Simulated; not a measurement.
**CaAl2Ge2 under compression: one row to predict**

The cell was found by a structure search, and a measured cell (COD) relaxes into it.

Theory: DFT PBE, scalar-relativistic, plane waves, PAW. Cutoff 420 eV, Γ-centred 12×12×6 mesh (5-atom cell), Gaussian smearing of 0.10 eV, no spin polarisation.

```cif
data_structure
_symmetry_space_group_name_H-M 'P-3m1'
_symmetry_Int_Tables_number 164
_cell_length_a 4.2045
_cell_length_b 4.2045
_cell_length_c 7.1599
_cell_angle_alpha 90.000
_cell_angle_beta 90.000
_cell_angle_gamma 120.000
_cell_volume 109.62
loop_
_atom_site_label
_atom_site_type_symbol
_atom_site_symmetry_multiplicity
_atom_site_Wyckoff_symbol
_atom_site_fract_x
_atom_site_fract_y
_atom_site_fract_z
_atom_site_occupancy
Ca1 Ca 1 a 0.00000 0.00000 0.00000 1
Al1 Al 2 d 0.66667 0.33333 0.62837 1
Ge1 Ge 2 d 0.66667 0.33333 0.25897 1
```

The cell was set to several volumes, with shape and atoms relaxed at each where symmetry leaves them free. Pressure is positive in compression, and energies count from the lowest row. No row has a gap on its mesh.

| row | V (Å³/atom) | P (GPa) | ΔE (meV/atom) |
| --- | --- | --- | --- |
| 1 | 19.292 | 9.39 | 68.9 |
| 2 | 19.950 | ? | ? |
| 3 | 20.608 | 3.96 | 15.4 |
| 4 | 21.265 | 1.82 | 3.6 |
| 5 | 21.923 | 0.00 | 0.0 |
| 6 | 22.581 | -1.56 | 3.3 |
| 7 | 23.238 | -2.87 | 12.5 |
| 8 | 24.115 | -4.32 | 32.2 |

**Question.** Find B = −V·ΔP/ΔV from rows 4 and 6 and from rows 1 and 3, and from the two its slope B′ and its value B0 at zero pressure.

**Answer.** Rows 4 and 6 give −(21.265 + 22.581)/2 × (-1.56 − (1.82))/(22.581 − 21.265) = 56.3 GPa at a mean pressure of 0.13 GPa. Rows 1 and 3 give −(19.292 + 20.608)/2 × (3.96 − (9.39))/(20.608 − 19.292) = 82.3 GPa at a mean pressure of 6.68 GPa. So B′ = (82.3 − 56.3)/(6.68 − (0.13)) = 3.97 and B0 = 56.3 − 3.97 × (0.13) = 55.8 GPa. A third-order Birch–Murnaghan fit to all the energies gives B0 = 55.8 GPa and B′ = 4.3.

**Question.** Estimate the pressure and energy of row 2.

**Answer.** From row 5, V0 = 21.923 × (1 + (0.00)/55.8) = 21.923 Å³/atom. Murnaghan's form P = (B0/B′)·[(V0/V)^B′ − 1] gives (55.8/3.97) × [(21.923/19.950)^3.97 − 1] = 6.38 GPa; the computed pressure is 6.46 GPa, so the estimate is off by -0.08 GPa. The work of compression from row 3, with the mean of the two pressures, gives ΔE = 15.4 + (6.38 + 3.96)/2 × (20.608 − 19.950)/160.2 × 1000 = 36.6 meV/atom (1 eV/Å³ = 160.2 GPa); the computed value is 36.6 meV/atom.

All volumes keep the k mesh of the relaxed cell. A later test with randomly moved atoms came back to the same energy, though modes that don't fit the test's cell weren't probed.

Wall times with 5 atoms in the input, where recorded: PBE cell relaxation (4 runs), 14 to 31 s each; PBE fixed-volume relaxation (7 runs), 27 to 34 s each. They ran on one thread of Intel Xeon 6975P-C (Granite Rapids). Launch command: `dft run input.yaml --threads 1 --pin off --max-ram 2560MiB --backend cpu --events-out ev --progress --plain --runs-dir out`. Each time covers all that its run computed. The hosts were shared, so the times are rough. The program was a development build.
